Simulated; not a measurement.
Input:

Input:
```yaml
crystal:
  lattice:
    - [3.9431048081, 0.0, 0.0]
    - [0.0, 3.9431048081, 0.0]
    - [0.0, 0.0, 3.9932758418]
  atoms:
    - { symbol: Nb, position: [0.5, 0.5, 0.4421247824] }
    - { symbol: K, position: [0.0, 0.0, 0.9309497037] }
    - { symbol: O, position: [0.5, 0.5, 0.9118766604] }
    - { symbol: O, position: [0.5, 0.0, 0.4105244267] }
    - { symbol: O, position: [0.0, 0.5, 0.4105244267] }
kpoints:
  mp_grid: { grid: [6, 6, 6] }
hamiltonian:
  xc: lda
  pseudopotentials: { kind: paw }
scf:
  occupations: { method: fixed }
phonons:
  method: dfpt
  response_accuracy: low
  qmesh: [3, 3, 3]
  interpolated_qmesh: [14, 14, 14]
  dielectric: true
  rigid_motions: translations
  temperatures: { t_max: 1000, t_step: 50 }
  qpath:
    path:
      - [[0.0, 0.0, 0.0], [0.0, 0.5, 0.0], [0.5, 0.5, 0.0], [0.0, 0.0, 0.0], [0.0, 0.0, 0.5], [0.0, 0.5, 0.5], [0.5, 0.5, 0.5], [0.0, 0.0, 0.5]]  # Γ-X-M-Γ-Z-R-A-Z
      - [[0.0, 0.5, 0.0], [0.0, 0.5, 0.5]]  # X-R
      - [[0.5, 0.5, 0.0], [0.5, 0.5, 0.5]]  # M-A
    npoints: 9
```

Output (shortened):

```
WARN phonons: the dynamical matrix that this run interpolates holds no multipole term above the dipole-dipole one, and a site of this crystal is no centre of …
Pseudopotential: Nb, paw, valence charge 13
Pseudopotential: K, paw, valence charge 9
Pseudopotential: O, paw, valence charge 6
Functional definition: SPW92
Crystal: 5 atoms, lattice volume = 62.088 Å³
Basis set: ecut = 420 eV, 1221 PW (Γ), exchange–correlation on 54×54×54 points (8 copies of the dense FFT grid, shifted against one another)
Bands: 25, of which v1, the nominal top of the filled ones, is band 20 counted from 1 (19 counted from 0)
Symmetry: 8 space group operations
k-points: 112 of 216 (irreducible under 1 space group operation, time reversal used)
SCF 1 converged in 9 iterations: F = -7610.299917 eV  dr2 = 5.72e-11
── the response to a field inside a basis, on 8×8×8 k-points: an SCF that follows is theirs, and a resumed run solves both again ──
Crystal: 5 atoms, lattice volume = 62.088 Å³
Bands: 21, of which v1, the nominal top of the filled ones, is band 20 counted from 1 (19 counted from 0)
k-points: 40 of 512 (time reversal used)
SCF 1 converged in 4 iterations: F = -7610.305536 eV  dr2 = 6.72e-8
WARN: field response: ε∞ stands inside a basis, on 8×8×8 points …
WARN: phonon interpolation: 24 periodic images of 12 blocks of the force constants (a block to an ordered pair of atoms and a translation) lie up to 7.68e-3 Å …
WARN: on the 14×14×14 q-mesh 45 entries of the irreducible table, 8.455e-2 modes per cell, the lowest at -102.27 cm⁻¹, stand at or below zero and are read as …
SCF converged after 9 iterations
Free energy (F): -7610.299917 eV
Harris-Foulkes:  -7610.299917 eV  (|F-HF|=9.09e-12)
Internal energy: -7610.299917 eV  (E = F + TS)
E sigma→0 (E₀):  -7610.299917 eV
Fermi energy:    8.500620 eV
--- Per-component energies (eV) ---
  E_band       = -214.718593
  E_kinetic    = 1174.698830
  E_local      = -2346.217442  (includes V_loc(G=0)·N_el)
  E_nonlocal   = 283.642967
  E_hartree    = 790.692273
  E_xc         = -526.907189
  E_vxc        = -658.415397  (∫ρ·V_xc dr)
  E_paw        = -4147.542797  (= ΣΔE_a)
  E_vpaw       = -249.819498  (= ΣTr[D̂ρ^β])
  E_aug_tail   = 0.007455  (compensation charges beyond the density's cutoff)
  E_ewald      = -2839.647974
  E_core_change = 0.973959  (= ΣΔE_core)
  E_smearing   =  0.000000  (= −TS)
  E_closure    = 0.000000  (closes the sum)
  Σ components = -7610.299917   (vs F -7610.299917, Δ=0.00e0)
--- Band table (eV; the first three rows and the last of 112) ---
  k-point 0: bands = ["-45.9898", "-22.2453", "-22.1926", "-22.1926", "-18.4423", "-8.5084", "-8.0577", "-8.0209", "-2.2126", "-2.2028", "-2.2028", "6.2193", "6.2391", "6.2391", "7.1178", "7.1178", "7.2776", "7.6460", "7.6622", "7.6622", "10.0768", "10.5028", …
  k-point 1: bands = ["-45.9892", "-22.2815", "-22.1913", "-22.1913", "-18.4334", "-8.4724", "-8.0514", "-7.8360", "-2.1936", "-2.1936", "-2.1657", "5.5341", "6.1100", "6.1100", "6.8003", "6.8003", "7.0671", "7.1493", "7.6840", "7.6840", "10.1079", "11.1458", …
  k-point 2: bands = ["-45.9882", "-22.3524", "-22.1886", "-22.1886", "-18.4159", "-8.4922", "-8.0388", "-7.3202", "-2.1751", "-2.1751", "-2.0705", "4.0184", "5.7841", "5.7841", "6.4819", "6.4819", "6.4999", "6.9120", "7.6715", "7.6715", "10.1717", "12.3203", …
  k-point 111: bands = ["-45.9825", "-22.3690", "-22.3389", "-22.3389", "-18.3737", "-6.9916", "-6.9330", "-6.9330", "-2.5179", "-2.5179", "-2.5049", "3.0156", "3.1105", "3.9128", "4.4288", "4.4934", "4.4934", "8.3976", "8.3976", "8.5006", "14.0712", …
--- Phonons (Γ-DFPT): 9 representative perturbations + reference, on 112 of 216 k-points (Σ response iterations 27) ---
  ASR residual: 1.510e-4 → 0.000e0 eV/Å²; symmetrization residual: 8.155e-5 eV/Å²
  ASR residual per site (eV/Å²): 5.30e-5 1.13e-4 1.51e-4 6.94e-5 6.94e-5
  Γ frequencies (cm⁻¹): -102.27 -102.27 0.00 0.00 0.00 181.70 183.22 183.22 246.55 246.55 248.97 257.89 515.46 515.46 571.04
  ε∞ (high-frequency dielectric tensor):
        6.165163     0.000000     0.000000
        0.000000     6.165163     0.000000
        0.000000     0.000000     5.432965
  ε⁰ (static dielectric tensor): not given — an optical mode at Γ is not stable, and the ionic part, a sum over the modes at Γ, is formed only where all of …
  softest optical mode at Γ: -102.27 cm⁻¹; the repairs (sum rule, projections) moved no ω² at Γ by more than (4.83 cm⁻¹)²
  Born effective charges Z* (e; rows j = field, columns β = displacement):
    site 0:
         9.21941    0.00000    0.00000
         0.00000    9.21941    0.00000
         0.00000    0.00000    7.81627
    site 1:
         1.14317    0.00000    0.00000
         0.00000    1.14317    0.00000
         0.00000    0.00000    1.16763
    site 2:
        -1.62336    0.00000    0.00000
         0.00000   -1.62336    0.00000
         0.00000    0.00000   -5.95063
    site 3:
        -1.74602    0.00000    0.00000
         0.00000   -6.99320    0.00000
         0.00000    0.00000   -1.51664
    site 4:
        -6.99320    0.00000    0.00000
         0.00000   -1.74602    0.00000
         0.00000    0.00000   -1.51664
  Z* charge neutrality: 2.140e-3 e pre-enforcement
  solved inside a basis spanned on kpoints, on 8×8×8 k-points, its susceptibility summed on 10×10×8: ε∞ is read to err by 2.8e-2, Z* by 6.0e-2 e (field_mesh …
  optical modes at Γ without the LO–TO term, one row a degenerate level:
      ω (cm⁻¹)  modes    IR ((D/Å)²/amu)
       -102.27      2           140.0014
        181.70      1             1.2130
        183.22      2             3.2256
        246.55      2             0.9198
        248.97      1            37.3107
        257.89      1             0.0000
        515.46      2            57.0444
        571.04      1            35.1474
  optical modes at Γ + LO–TO along q̂ = [1.0000, 0.0000, 0.0000]:
      ω (cm⁻¹)  modes    IR ((D/Å)²/amu)
       -102.27      1            70.0007
        179.85      1             0.0289
        181.70      1             1.2130
        183.22      1             1.6128
        245.27      1             0.0271
        246.55      1             0.4599
        248.97      1            37.3107
        257.89      1             0.0000
        394.73      1             6.3744
        515.46      1            28.5222
        571.04      1            35.1474
        813.51      1            94.1652
  optical modes at Γ + LO–TO along q̂ = [0.0000, 1.0000, 0.0000]:
      ω (cm⁻¹)  modes    IR ((D/Å)²/amu)
       -102.27      1            70.0007
        179.85      1             0.0289
        181.70      1             1.2130
        183.22      1             1.6128
        245.27      1             0.0271
        246.55      1             0.4599
        248.97      1            37.3107
        257.89      1             0.0000
        394.73      1             6.3744
        515.46      1            28.5222
        571.04      1            35.1474
        813.51      1            94.1652
  optical modes at Γ + LO–TO along q̂ = [0.0000, 0.0000, 1.0000]:
      ω (cm⁻¹)  modes    IR ((D/Å)²/amu)
       -102.27      2           140.0014
        183.22      2             3.2256
        183.78      1             0.0116
        246.55      2             0.9198
        257.89      1             0.0000
        404.97      1             5.0090
        515.46      2            57.0444
        830.14      1            68.6504
  non-analytic LO–TO correction: the dipole-dipole term of the run's Born effective charges and high-frequency dielectric tensor (where they are solved with …
--- Phonons (arbitrary-q DFPT): 6 irreducible q on the 3×3×3 mesh ---
  q = [0.0000, 0.0000, 0.0000] (star 1, of the zone-centre solve; hermiticity 1.02e-5, symmetrization 8.02e-7): -102.27 -102.27  0.00  0.00 0.00 181.70 183.22 183.22 246.55 246.55 248.97 257.89 515.46 515.46 571.04
  q = [0.0000, 0.0000, 0.3333] (star 2, 9 solved perturbations in 756 linear systems a pass and spin channel, the states on 96 of 216 k-point pairs; hermiticity 2.49e-6, symmetrization 2.89e-14): -61.00 -61.00 120.35 120.35 170.45 172.66 172.66 224.05 266.34 …
  q = [0.0000, 0.3333, 0.0000] (star 4, 15 solved perturbations on 96 of 216 k-point pairs; hermiticity 2.95e-6, symmetrization 9.84e-12): 12.01 97.32 145.23 167.34 172.04 178.31 232.66 255.64 263.47 296.43 300.25 437.21 494.35 556.48 829.34
  q = [0.0000, 0.3333, 0.3333] (star 8, 15 solved perturbations on 144 of 216 k-point pairs; hermiticity 3.37e-6, symmetrization 3.66e-15): 31.62 137.02 159.92 160.66 186.05 231.00 248.15 262.79 303.95 332.03 356.68 424.14 471.40 606.78 870.37
  q = [0.3333, 0.3333, 0.0000] (star 4, 9 solved perturbations in 1116 linear systems a pass and spin channel, the states on 144 of 216 k-point pairs; hermiticity 2.71e-6, symmetrization 2.37e-11): 126.22 142.38 160.61 163.86 181.26 241.39 245.38 295.31 …
  q = [0.3333, 0.3333, 0.3333] (star 8, 9 solved perturbations in 1674 linear systems a pass and spin channel, the states on 216 of 216 k-point pairs; hermiticity 1.95e-6, symmetrization 2.76e-14): 153.58 154.46 160.71 172.34 179.50 183.20 270.81 306.38 …
  sum rule: each row above includes the acoustic sum rule's correction from the zone centre's row sums; it moved no ω² by more than (1.60 cm⁻¹)²
  mesh force constants: q→R imaginary residual 1.58e-16; ASR residual 1.510e-4 → 0.000e0 eV/Å²; symmetrization residual 1.066e-14 eV/Å²
  interpolated dispersion: 85 rows × 15 modes
  density of states and harmonic sums: on the 14×14×14 q-mesh, interpolated from the force constants of a 3×3×3 supercell (with the dipole–dipole term)
  largest difference from the sums on the solved wave vectors: F 8.49e-3 eV, S 2.93e-5 and C_V 2.11e-5 eV/K
  zero-point energy: 0.297313 eV/cell   skipped modes (ω ≤ 0): 48, of them read as no rigid motion or as one in doubt …
```

Cost: roughly 14 core-minutes on shared cores.

Space group P4mm. This is a known high-temperature phase of the composition, computed here at zero pressure and temperature. The cell was relaxed with LDA under the symmetry of its start. At this level the phase is dynamically unstable (imaginary phonons). No spin polarisation was allowed. Scalar-relativistic: spin–orbit coupling is off unless named, which matters more the heavier the elements.

Potentials: the later of the program's two PAW sets.

The program is a plane-wave DFT code.
